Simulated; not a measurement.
A run. Input:

Input:
```yaml
crystal:
  lattice:
    - [6.3234337912, 0.0, 0.0]
    - [0.0, 3.4915741598, 0.0]
    - [-0.5934323995, 0.0, 14.3046618172]
  atoms:
    - { symbol: Te, position: [0.5658319809, 0.75, 0.3565351482] }
    - { symbol: Te, position: [0.4341680191, 0.25, 0.6434648518] }
    - { symbol: Te, position: [0.5824091281, 0.25, 0.1015330699] }
    - { symbol: Te, position: [0.4175908719, 0.75, 0.8984669301] }
    - { symbol: Te, position: [0.0911134352, 0.75, 0.1435519645] }
    - { symbol: Te, position: [0.9088865648, 0.25, 0.8564480355] }
    - { symbol: Mo, position: [0.3205195697, 0.75, 0.5070036803] }
    - { symbol: Mo, position: [0.6794804303, 0.25, 0.4929963197] }
    - { symbol: Te, position: [0.0625178139, 0.25, 0.3983710761] }
    - { symbol: Te, position: [0.9374821861, 0.75, 0.6016289239] }
    - { symbol: Mo, position: [0.1808448773, 0.25, 0.0072594468] }
    - { symbol: Mo, position: [0.8191551227, 0.75, 0.9927405532] }
kpoints:
  mp_grid: { grid: [7, 12, 3] }
  band_path:
    path:
      - [[0.0, 0.0, 0.0], [0.0, 0.5, 0.0], [0.0, 0.5, 0.5], [0.0, 0.0, 0.5], [0.0, 0.0, 0.0], [-0.5, 0.0, 0.5], [-0.5, 0.5, 0.5], [0.0, 0.5, 0.0], [-0.5, 0.5, 0.0], [-0.5, 0.0, 0.0], [0.0, 0.0, 0.0]]  # Γ-Z-D-B-Γ-A-E-Z-C_2-Y_2-Γ
    npoints: 11
hamiltonian:
  xc: r2scan
  dispersion: d4
  pseudopotentials: { kind: paw }
scf:
  n_extra_bands: 24
  convergence: { dr2_threshold: 0.0000000001 }
  occupations: { method: gaussian, width: 0.05 }
checkpoint: { write: metal.run }
output:
  forces: true
  stress: true
  eigenvalues: true
  cutoff_correction: 700 eV
  dos:
    e_range: [-15.0, 12.0]
    de: 0.05
    nscf_kmesh: { grid: [10, 18, 5] }
    projected: { site_lists: { cell: [Mo, Te] } }
```

Output (shortened):

```
Pseudopotential: Te, paw, valence charge 16
Pseudopotential: Mo, paw, valence charge 14
Functional definition: r2SCAN
Crystal: 12 atoms, lattice volume = 315.829 Å³
Basis set: ecut = 500 eV, 8027 PW (Γ), exchange–correlation on 192×108×432 points (64 copies of the dense FFT grid, shifted against one another)
Bands: 116, of which v1, the nominal top of the filled ones, is band 92 counted from 1 (91 counted from 0)
Symmetry: 4 space group operations
Space group: P21/m (ITA 11), of the structure as read, at distance tolerance 6.8e-5 Å
k-points: 77 of 252
SCF iter   1: F=—  HF=-75834.506457 eV  |F-HF|=—  |Δ(HF+E_count)|=         —  Δρ=1.13e-2  dr2=1.02e0  dr2_τ=1.22e-1  ethr=1.77e-3  ⟨swp⟩=6.0  Hψ=33306  notcnv=0  defer=338
preconditioner: auto → LDOS
SCF iter   2: F=—  HF=-75835.706682 eV  |F-HF|=—  |Δ(HF+E_count)|=    1.20e0  Δρ=3.06e-2  dr2=1.11e1  dr2_τ=4.90e-1  ethr=5.53e-4  ⟨swp⟩=3.0  Hψ=14630  notcnv=0  defer=1478  recentre
SCF iter   3: F=—  HF=-75834.567004 eV  |F-HF|=—  |Δ(HF+E_count)|=    1.14e0  Δρ=4.84e-3  dr2=1.52e-1  dr2_τ=9.91e-4  ethr=5.53e-4  ⟨swp⟩=3.6  Hψ=13824  notcnv=0  defer=1430
SCF iter   4: F=—  HF=-75834.565147 eV  |F-HF|=—  |Δ(HF+E_count)|=   1.86e-3  Δρ=6.38e-4  dr2=1.93e-3  dr2_τ=2.51e-4  ethr=8.25e-5  ⟨swp⟩=2.2  Hψ=10725  notcnv=0  defer=1389
SCF iter   5: F=—  HF=-75834.564843 eV  |F-HF|=—  |Δ(HF+E_count)|=   3.04e-4  Δρ=2.04e-4  dr2=1.71e-4  dr2_τ=1.25e-5  ethr=1.05e-6  ⟨swp⟩=2.0  Hψ=14323  notcnv=0  defer=1389
SCF iter   6: F=—  HF=-75834.564876 eV  |F-HF|=—  |Δ(HF+E_count)|=   3.22e-5  Δρ=7.73e-5  dr2=1.91e-5  dr2_τ=1.69e-6  ethr=9.32e-8  ⟨swp⟩=3.0  Hψ=14789  notcnv=0  defer=1389
SCF iter   7: F=—  HF=-75834.564895 eV  |F-HF|=—  |Δ(HF+E_count)|=   1.93e-5  Δρ=4.96e-5  dr2=2.18e-5  dr2_τ=1.50e-6  ethr=1.04e-8  ⟨swp⟩=2.0  Hψ=10885  notcnv=0  defer=1389
SCF iter   8: F=—  HF=-75834.564890 eV  |F-HF|=—  |Δ(HF+E_count)|=   5.01e-6  Δρ=9.18e-6  dr2=3.51e-7  dr2_τ=5.14e-8  ethr=1.04e-8  ⟨swp⟩=2.0  Hψ=9733  notcnv=0  defer=1389
SCF iter  12: F=-75834.564751 eV  HF=-75834.564751 eV  |F-HF|=1.46e-11  |Δ(HF+E_count)|=  5.53e-10  Δρ=1.08e-7  dr2=5.29e-11  dr2_τ=2.48e-12  ethr=1.00e-12  ⟨swp⟩=13.0  Hψ=48300  notcnv=0
SCF 1 converged in 12 iterations: F = -75834.564751 eV  dr2 = 5.29e-11
NSCF: frozen V_eff on 111 k-points
NSCF: frozen V_eff on 260 k-points
SCF converged after 12 iterations
Free energy (F): -75834.564751 eV
Harris-Foulkes:  -75834.564751 eV  (|F-HF|=1.46e-11)
Internal energy: -75834.561671 eV  (E = F + TS)
E sigma→0 (E₀):  -75834.563211 eV
Entropy (-TS):   -0.003080 eV (-0.257 meV/atom)
Estimated correction to a cutoff of 700 eV: -0.014609 eV
Fermi energy:    11.683368 eV
--- Per-component energies (eV) ---
  E_band       = -2601.090936
  E_kinetic    = 3208.927901
  E_local      = -16399.704916  (includes V_loc(G=0)·N_el)
  E_nonlocal   = -1909.093644
  E_hartree    = 9005.269372
  E_xc         = -1636.997313
  E_vxc        = -1919.503901  (∫ρ·V_xc dr)
  E_paw        = -50363.758329  (= ΣΔE_a)
  E_vpaw       = -3714.176048  (= ΣTr[D̂ρ^β])
  E_aug_tail   = -0.000282  (compensation charges beyond the density's cutoff)
  E_vtau       = 121.920837  (kinetic-family band-sum trace: ∫τ·v_τ [+ j·A + Jᵃ·Aᵃ] dr)
  E_ewald      = -17738.463387
  E_disp       = -2.135103  (pairwise vdW)
  E_core_change = 1.394029  (= ΣΔE_core)
  E_smearing   = -0.003080  (= −TS)
  E_closure    =  0.000000  (closes the sum)
  Σ components = -75834.564751   (vs F -75834.564751, Δ=0.00e0)
  [band-id]    e_kinetic+e_local+e_nonlocal+2·e_hartree+e_vxc+e_vpaw+e_augmentation_tail+e_vtau = -2601.091307   (vs E_band -2601.090936, Δ=-3.71e-4)
--- Forces (eV/Å), atoms counted from 1 ---
  atom   1  Te     0.00065316     0.00000000    -0.00005643
  atom   2  Te    -0.00065316     0.00000000     0.00005643
  atom   3  Te    -0.00026531     0.00000000    -0.00010271
  atom   4  Te     0.00026531     0.00000000     0.00010271
  atom   5  Te     0.00018366     0.00000000     0.00019630
  atom   6  Te    -0.00018366     0.00000000    -0.00019630
  atom   7  Mo    -0.00025103     0.00000000     0.00035553
  atom   8  Mo     0.00025103     0.00000000    -0.00035553
  atom   9  Te    -0.00002548     0.00000000     0.00012322
  atom  10  Te     0.00002548     0.00000000    -0.00012322
  atom  11  Mo     0.00021582     0.00000000     0.00056032
  atom  12  Mo    -0.00021582     0.00000000    -0.00056032
  max |Σ_I F_I| component: 1.36e-19 eV/Å
--- Stress (GPa, compression-positive) ---
       -0.001998       0.000000       0.001875
        0.000000       0.001604       0.000000
        0.001875       0.000000       0.001590
  P = ⅓ Tr σ = 0.0004 GPa (0.004 kbar)
--- Band table (eV; the first three rows and the last of 77) ---
  k-point 0: bands = ["-51.4006", "-51.3760", "-51.3318", "-51.3073", "-26.2247", "-26.2125", "-26.2067", "-26.2049", "-26.2003", "-26.1879", "-26.1812", "-26.1796", "-26.1753", "-26.1668", "-26.1586", "-26.1508", "-26.1420", "-26.1397", "-26.1341", …
  k-point 1: bands = ["-51.4006", "-51.3760", "-51.3318", "-51.3073", "-26.2247", "-26.2125", "-26.2067", "-26.2049", "-26.2003", "-26.1879", "-26.1812", "-26.1796", "-26.1753", "-26.1668", "-26.1586", "-26.1508", "-26.1420", "-26.1397", "-26.1341", …
  k-point 2: bands = ["-51.3991", "-51.3744", "-51.3325", "-51.3081", "-26.2236", "-26.2111", "-26.2075", "-26.2049", "-26.1992", "-26.1864", "-26.1820", "-26.1797", "-26.1758", "-26.1676", "-26.1580", "-26.1513", "-26.1427", "-26.1399", "-26.1335", …
  k-point 76: bands = ["-51.3604", "-51.3604", "-51.3358", "-51.3358", "-26.2236", "-26.2236", "-26.1983", "-26.1983", "-26.1894", "-26.1894", "-26.1813", "-26.1813", "-26.1651", "-26.1651", "-26.1567", "-26.1567", "-26.1472", "-26.1472", "-26.1326", …
```

Cost: around 21 core-minutes (rough) on shared cores.

Space group P2_1/m. The workflow started from an entry of the Crystallography Open Database (COD), which files this formula under 2 space groups. It is not the phase usual at ambient conditions (space group No. 194). Symmetry was held in the r²SCAN+D4 relaxation; whether a distortion lowers the energy is not shown. No spin polarisation was allowed. Scalar-relativistic: spin–orbit coupling is off unless named, which matters more the heavier the elements.

Potentials: the later of the program's two PAW sets.

The program is a plane-wave DFT code.
